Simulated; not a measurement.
# Formation energy of FrBr in the zincblende structure

Level of theory: DFT, PBE, scalar-relativistic, no spin polarisation; plane waves to 600 eV with PAW datasets, Γ-centred 6×6×6 mesh, 0.05 eV Gaussian smearing; PAW files: the program's generated set soft_2.

The cell came from substitution into a structure type; whether the compound takes it is for experiment to say.

The structure is cubic, space group F-43m (No. 216). The conventional cell has a = 8.357 Å, b = 8.357 Å, c = 8.357 Å, α = 90.00°, β = 90.00°, γ = 90.00°. Fr (site symmetry -43m) is surrounded by 4 Br at 3.62 Å. Br (site symmetry -43m) has 4 Fr at 3.62 Å as nearest neighbours. (Shells end 15 % past the nearest neighbour.)

The elements were computed in their standard states with the same datasets, cutoff and functional (metals past bismuth relaxed, though not below 94.5 % of their measured volumes, the rest of the way estimated from pressure and bulk modulus). The standard states of At and Fr have never been measured, so computed structures stand in. Absolute energies hang on the potentials; compare differences alone.

Energy of the relaxed cell (2 atoms, smearing extrapolated to zero): -17500.638 eV. Elements, in eV/atom: Fr -14714.150, Br -2783.182.

Question: What is the formation energy?

Answer: [-17500.638 − (1 × -14714.150 + 1 × -2783.182)] / 2 = -1.65 eV/atom, or -159 kJ per mole of atoms.

The value is for 0 K, without zero-point energy. Uncorrected semilocal values for oxides, chalcogenides and halides often miss by tenths of an eV an atom. A negative value shows stability against the elements alone, not against other compounds or structures.

Bader charges against formal ones: Fr +0.84 (+1), Br −0.84 (−1). The cations give up 84 % of the formal charge; Bader charges stay under formal ones because the anions' density reaches into the cations' basins, though a share this high marks a strongly ionic bond.

Formal charges Fr⁺, Br⁻ balance and leave closed shells on every ion, so a band insulator is expected, and the gap is 3.63 eV.

Semilocal functionals underestimate band gaps, commonly by a third or more. No spin–orbit coupling, a notable omission for heavy elements. The program warned that the potential is rough where the density is thin (voids or gaps), so long spacings are poorly fixed.

Time and hardware: 8 of the runs behind this (PBE single point; inputs of 2 atoms) took 5.6 to 44 s of wall time each (median 6 s), on 2 threads (processor not recorded). Launch command: `dft run input.yaml --threads 2 --pin off --max-ram 3072MiB --backend cpu --events-out ev --progress --plain --runs-dir out`. The program was a development build.
